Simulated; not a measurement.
Before relaxation, B put above a In atom that lies 1.4 Å under the outermost one (InRh, Pm-3m (No. 221), (1 0 0) face):

```yaml
crystal:
  lattice:
    - [3.23703, 0.00000, 0.00000]
    - [0.00000, 3.23703, 0.00000]
    - [0.00000, 0.00000, 27.09258]
  atoms:
    - { symbol: In, position: [0.50000, 0.50000, 0.31374] }
    - { symbol: Rh, position: [0.00000, 0.00000, 0.37348] }
    - { symbol: In, position: [0.50000, 0.50000, 0.43322] }
    - { symbol: Rh, position: [0.00000, 0.00000, 0.49128] }
    - { symbol: In, position: [0.50000, 0.50000, 0.55381] }
    - { symbol: Rh, position: [0.00000, 0.00000, 0.60402] }
    - { symbol: B, position: [0.50000, 0.50000, 0.63724] }
```

Method: DFT PBE, scalar-relativistic, plane waves, PAW. Cutoff 420 eV; k points 9×9×1 on the computed 7-atom cell (Γ-centred); Gaussian smearing, width 0.10 eV; no spin polarisation. The cell repeats along c with a dipole correction in the vacuum.

Atoms 1, 2, 3 (counted from 1) are held. The cell is fixed. Force threshold 0.03 eV/Å.

Task: Where does it end?

Result: The energy falls by 1.293 eV in 6 steps, to:

```xyz
7
Lattice="3.2370 0.0000 0.0000 0.0000 3.2370 0.0000 0.0000 0.0000 27.0926" Properties=species:S:1:pos:R:3 pbc="T T T"
In    1.6185    1.6185    8.5000
Rh    0.0000    0.0000   10.1185
In    1.6185    1.6185   11.7370
Rh    0.0000    0.0000   13.3774
In    1.6185    1.6185   15.0155
Rh    0.0000    0.0000   17.2266
B     1.6185    1.6185   17.4725
```

The end is the local minimum or symmetric point that this start leads to.

Wall times: PBE cell relaxation (2 atoms), 29 s; PBE relaxation (2 runs, 6 to 7 atoms), 67 s to 2.4 min each. They ran on one thread of Arm Neoverse V2 or Intel Xeon Platinum 8488C (Sapphire Rapids), where recorded. Each time covers all that its run computed. Some hosts were shared, so the times are rough. The program was a development build.
